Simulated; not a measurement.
**BBr₃: energy from the work of forces and stress**

```
CELL_PARAMETERS angstrom
6.43040 0.00000 0.00000
-3.21520 5.56889 0.00000
0.00000 0.00000 6.84660
ATOMIC_POSITIONS crystal
B 0.33333 0.66667 0.25000
B 0.66667 0.33333 0.75000
Br 0.04715 0.36314 0.25000
Br 0.68401 0.04715 0.75000
Br 0.63686 0.68401 0.25000
Br 0.95285 0.63686 0.75000
Br 0.31599 0.95285 0.25000
Br 0.36314 0.31599 0.75000
```

Level of theory: DFT PBE+D3(BJ), scalar-relativistic, plane waves, PAW.

Cutoff 420 eV; k points 6×6×4 on the computed 8-atom cell (Γ-centred); Gaussian smearing, width 0.02 eV; no spin polarisation.

At the start the stress (GPa, compression positive, xx yy zz yz xz xy) is 0.68 0.68 0.05 0.00 0.00 0.00 and the forces (eV/Å) are B1 (0.00, 0.00, 0.00); B2 (0.00, 0.00, 0.00); Br3 (-0.07, -0.14, 0.00); Br4 (0.08, -0.13, 0.00); Br5 (0.15, 0.01, 0.00); Br6 (0.07, 0.14, 0.00); Br7 (-0.08, 0.13, 0.00); Br8 (-0.15, -0.01, 0.00). Each variant moves atoms by u and then strains the cell by ε, so an atom ends at (r + u)(1 + ε); shears are tensor components, each standing twice in ε. The starting volume is 245.18 Å³.

Variant 1: strain (xx yy zz yz xz xy, %) 1.32 2.03 2.12 0.26 0.08 -0.26, moves (Å) B1 (0.001, -0.025, -0.026); B2 (0.019, 0.000, -0.008); Br3 (-0.005, -0.019, 0.008); Br4 (0.010, 0.011, 0.001); Br5 (-0.014, -0.016, 0.012); Br6 (-0.037, 0.014, -0.006); Br7 (0.040, 0.015, 0.002); Br8 (-0.014, 0.019, 0.016). There the stress is -1.57 -2.19 -0.17 -0.02 0.01 0.33 GPa and the forces (eV/Å) are B1 (-0.29, 0.27, 0.18); B2 (-0.48, 0.00, 0.07); Br3 (0.14, 0.49, -0.06); Br4 (-0.26, 0.42, -0.02); Br5 (-0.11, -0.05, -0.06); Br6 (0.00, -0.33, -0.02); Br7 (0.24, -0.71, -0.06); Br8 (0.76, -0.09, -0.03).

Variant 2: strain (xx yy zz yz xz xy, %) -2.80 -2.80 -4.30 0.00 0.00 0.00, moves (Å) B1 (0.000, 0.000, -0.004); B2 (0.000, 0.000, -0.044); Br3 (0.016, 0.017, 0.015); Br4 (-0.024, -0.020, 0.001); Br5 (-0.022, 0.006, 0.015); Br6 (0.030, -0.011, 0.001); Br7 (0.006, -0.022, 0.015); Br8 (-0.005, 0.031, 0.001). There the stress is 7.52 7.52 0.80 0.00 0.00 0.00 GPa and the forces (eV/Å) are B1 (0.00, 0.00, 0.05); B2 (0.00, 0.00, 0.17); Br3 (-0.95, -1.87, -0.03); Br4 (0.72, -1.11, -0.04); Br5 (2.09, 0.11, -0.03); Br6 (0.60, 1.18, -0.04); Br7 (-1.14, 1.75, -0.03); Br8 (-1.32, -0.07, -0.04).

Variant 3: strain (xx yy zz yz xz xy, %) 4.23 4.23 -4.77 0.00 0.00 0.00, moves (Å) Br3 (0.013, -0.043, 0.000); Br4 (0.019, -0.001, 0.000); Br5 (0.031, 0.033, 0.000); Br6 (-0.009, 0.017, 0.000); Br7 (-0.044, 0.011, 0.000); Br8 (-0.011, -0.016, 0.000). There the stress is -6.42 -6.42 0.51 0.00 0.00 0.00 GPa and the forces (eV/Å) are B1 (0.00, 0.00, 0.00); B2 (0.00, 0.00, 0.00); Br3 (0.81, 1.61, 0.00); Br4 (-0.81, 1.27, 0.00); Br5 (-1.80, -0.10, 0.00); Br6 (-0.69, -1.33, 0.00); Br7 (0.99, -1.51, 0.00); Br8 (1.50, 0.07, 0.00).

Variant 4: strain (xx yy zz yz xz xy, %) 4.15 3.35 3.33 -0.50 -1.36 -3.00, moves (Å) B1 (0.112, -0.137, -0.025); B2 (-0.053, -0.141, -0.041); Br3 (0.034, 0.081, 0.066); Br4 (-0.065, 0.108, 0.089); Br5 (0.086, 0.060, 0.014); Br6 (-0.113, -0.007, -0.094); Br7 (-0.118, 0.134, -0.002); Br8 (0.117, -0.099, -0.007). There the stress is 0.73 -0.27 -0.30 -0.26 -0.03 1.48 GPa and the forces (eV/Å) are B1 (1.03, 3.78, 0.11); B2 (1.23, 2.88, -0.03); Br3 (-1.16, -1.90, 0.04); Br4 (1.29, -1.73, 0.05); Br5 (-1.46, 0.02, -0.10); Br6 (-0.05, -0.86, -0.01); Br7 (1.59, -1.88, -0.08); Br8 (-2.47, -0.31, 0.01).

Question: Estimate each change of free energy from forces and stresses by the trapezoid rule along the path (r + tu)(1 + tε), t from 0 to 1, and compare with the computed change.

Answer: The derivative of the energy along the path is −F·u(1 + tε) for the atoms and −V σ(1 + tε)⁻¹ : ε for the cell, with F, σ and V taken at t (σ positive in compression; 1 eV/Å³ = 160.2 GPa). Averaging t = 0 and t = 1 gives, in meV per atom:
| variant | work on atoms | work on cell | sum | computed |
| --- | --- | --- | --- | --- |
| 1 | 3.0 | 4.7 | 7.7 | 8.0 |
| 2 | 8.6 | 44.4 | 53.1 | 51.0 |
| 3 | 13.6 | 48.8 | 62.4 | 68.0 |
| 4 | 141.0 | 2.3 | 143.3 | 180.7 |

The rule is exact for a quadratic energy surface and overshoots a term ct³ by c/2, so the difference between the last two columns measures the net anharmonic part along the path (terms of opposite sign can cancel, and the finite basis adds a little): 4 to 21 % here. The largest difference belongs to a path far outside the harmonic range.

Cost: 5 runs of about 3.3 core-minutes in all, on Arm Neoverse V1 (shared hosts).